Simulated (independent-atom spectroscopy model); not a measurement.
# X-ray reflectivity of TiO₂ / SrTiO₃

Simulated: specular X-ray reflectivity by Parratt recursion with Névot-Croce roughness and Henke factors; no beam divergence or background; θ is the grazing angle of incidence, not 2θ. Photon energy 17479.3 eV; layers from the top.

```
 layer  density (g/cm³)  thickness (nm)  roughness of its top (nm)
  TiO₂             3.96            38.3                       0.22
SrTiO₃             5.12       substrate                       0.27
```

```tsv
θ (°)	log₁₀ R
0.06	-0.01
0.07	-0.01
0.08	-0.01
0.09	-0.01
0.1	-0.01
0.11	-0.02
0.12	-0.02
0.13	-0.07
0.14	-0.28
0.15	-1.08
0.16	-1.16
0.17	-1.07
0.18	-1.53
0.19	-1.88
0.2	-1.60
0.21	-1.65
0.22	-2.01
0.23	-2.29
0.24	-2.08
0.25	-2.02
0.26	-2.22
0.27	-2.58
0.28	-2.57
0.29	-2.39
0.3	-2.41
0.31	-2.65
0.32	-2.94
0.33	-2.83
0.34	-2.68
0.35	-2.72
0.36	-2.97
0.37	-3.21
0.38	-3.08
0.39	-2.94
0.4	-2.99
0.41	-3.22
0.42	-3.45
0.43	-3.32
0.44	-3.17
0.45	-3.21
0.46	-3.42
0.47	-3.66
0.48	-3.55
0.49	-3.39
0.5	-3.40
0.51	-3.59
0.52	-3.84
0.53	-3.77
0.54	-3.59
0.55	-3.58
0.56	-3.74
0.57	-3.99
0.58	-3.98
0.59	-3.79
0.6	-3.74
0.61	-3.87
0.62	-4.12
0.63	-4.17
0.64	-3.98
0.65	-3.90
```

The reflectivity stays below one half from 0.15° on. Away from its ends the grid shows 11 minima deeper than 0.02 in log₁₀ R, and log₁₀ R is -3.9 at 0.65°.
